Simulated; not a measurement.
How far is this HfO3F from the hull?

Computed with DFT PBE, scalar-relativistic, plane waves, PAW. Settings: cutoff 420 eV, Γ-centred meshes spaced at most about 0.3 Å⁻¹, and about 0.25 Å⁻¹ or finer for metals (2π included), Gaussian smearing. No spin polarisation.

Energies over the elements count from the elements' standard structures at the same level (F₂, O₂ as molecules), with no fitted energy shifts.

Temperature and zero-point effects are left out. No dispersion correction is applied, so the spacing and binding between layers, chains or molecules are poorly described (HfO3F I4mm). These runs have no spin–orbit coupling, which can matter for Hf. In HfO3F I4mm an odd number of electrons in the primitive cell allows no gap without spin; a larger cell or a magnetic state could open one. A magnetic state wasn't ruled out in cells without spin, among them HfO3F I4mm.

The competitors are the elements and 2 reference phases of this chemical system (from databases or known types: HfF4, HfO2), relaxed at the same level; other known phases may be missing.

The candidate was reached from: BaTl3Au type (I4mm).

```
Hf O F
1.0
    -1.93702    1.93702    6.79663
     1.93702   -1.93702    6.79663
     1.93702    1.93702   -6.79663
Hf O F
1 3 1
Direct
  0.76015 0.76015 0.00000
  0.80370 0.30370 0.50000
  0.30370 0.80370 0.50000
  0.61719 0.61719 0.00000
  0.51526 0.51526 0.00000
```

The lowest competing mixture at this composition:

```
 phase      space group             source  share of atoms  ΔE_f (eV/atom)
O₂ gas                -            element          0.3000           0.000
  HfF4    C2/c (No. 15)  Materials Project          0.2500          -3.710
  HfO2  P2_1/c (No. 14)  Materials Project          0.4500          -3.461
```

Question: What are the hull's energy here, the candidate's formation energy and its margin?

Answer: The hull lies at -2.485 eV/atom, the weighted sum of the last column. The candidate has -1.525 eV/atom, which is 0.96 eV/atom above it. The candidate matches no cell in the subsets of the Crystallography Open Database and the Materials Project at hand. Such a cell could exist only far from equilibrium.
